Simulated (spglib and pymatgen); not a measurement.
Space group Pm-3m (No. 221); a = b = c = 4.831 Å, α = β = γ = 90.00°

| atom | site | symmetry | x | y | z |
|---|---|---|---|---|---|
| Cs | 1b | m-3m | 0.5000 | 0.5000 | 0.5000 |
| Pb | 1a | m-3m | 0.0000 | 0.0000 | 0.0000 |
| F | 3d | 4/mm.m | 0.0000 | 0.0000 | 0.5000 |

Q: List all atoms of the conventional cell.

A: 5 atoms, in fractional coordinates:

```json
[
 {"atom": "Cs", "x": "0.5000", "y": "0.5000", "z": "0.5000"},
 {"atom": "Pb", "x": "0.0000", "y": "0.0000", "z": "0.0000"},
 {"atom": "F", "x": "0.0000", "y": "0.0000", "z": "0.5000"},
 {"atom": "F", "x": "0.0000", "y": "0.5000", "z": "0.0000"},
 {"atom": "F", "x": "0.5000", "y": "0.0000", "z": "0.0000"}
]
```

The structure is the DFT-relaxed one (GGA, GGA+U or r2SCAN) of Materials Project entry mp-5811. Worked out with spglib and pymatgen to 0.01 Å.
